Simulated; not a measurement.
The relaxed structure here is a generated cell of TiB2: the first start was made by placing the elements on the sites of a structure type, and the end was not matched to a known phase here, so it may be hypothetical. Known forms of TiB2 include space group No. 191.

The end point of a relaxation of TiB2. Space group Fddd (No. 70). Level of theory: r2SCAN (plane waves to 500 eV, PAW, scalar-relativistic).

```cif
data_B16Ti8
_chemical_formula_sum 'B16 Ti8'
_space_group_name_H-M_alt 'Fddd :1'
_space_group_IT_number 70
_space_group_name_Hall 'F 2 2 -1d'
_cell_length_a 4.63163
_cell_length_b 6.17787
_cell_length_c 8.08998
_cell_angle_alpha 90.000
_cell_angle_beta 90.000
_cell_angle_gamma 90.000
loop_
_atom_site_label
_atom_site_type_symbol
_atom_site_symmetry_multiplicity
_atom_site_Wyckoff_symbol
_atom_site_fract_x
_atom_site_fract_y
_atom_site_fract_z
_atom_site_occupancy
B1 B 16 f 0.00000 0.36912 0.00000 1
Ti1 Ti 8 a 0.00000 0.00000 0.00000 1
```
(The calculation used a cell of 6 atoms; values per cell refer to that cell.)

```json
{
 "volume_per_atom": "9.65 Å³",
 "band_gap": "no gap (metallic)",
 "Density of states at the Fermi level": "about 0.26 states/eV/atom (0.05 eV Fermi–Dirac broadening, 14×14×14 k-mesh)",
 "shortest_distances": "B–B 1.62 Å; B–Ti 2.28 Å; Ti–Ti 2.80 Å",
 "k-mesh": "14×14×14"
}
```

Band energies at high-symmetry points (eV from the Fermi level; labels of this space group; no spin-orbit coupling), from −5 eV up to 2.3 eV:

| point | energies |
|---|---|
| Γ | -3.27 -3.21 -2.81 -2.56 -2.11 -2.07 -1.75 0.86 |
| Y | -2.27 -2.27 -2.01 -2.01 0.76 0.76 2.07 2.07 |
| T | -4.51 -4.51 -1.34 -1.34 -1.15 -1.15 0.89 0.89 1.28 1.28 |
| Z | -4.79 -4.79 -3.10 -3.10 -2.85 -2.85 -1.17 -1.17 0.68 0.68 1.46 1.46 |
| Σ0 | -4.81 -4.22 -1.60 -1.45 -1.06 -0.87 0.81 0.94 1.27 1.32 |
| U0 | -4.81 -4.22 -1.60 -1.45 -1.06 -0.87 0.81 0.94 1.27 1.32 |
| C0 | -3.44 -3.44 -2.38 -2.38 -1.93 -1.93 1.42 1.42 |
| A0 | -3.44 -3.44 -2.38 -2.38 -1.93 -1.93 1.42 1.42 |

No spin polarisation in the result.

The run could not lose the symmetry of its start, so the end can be a saddle point.
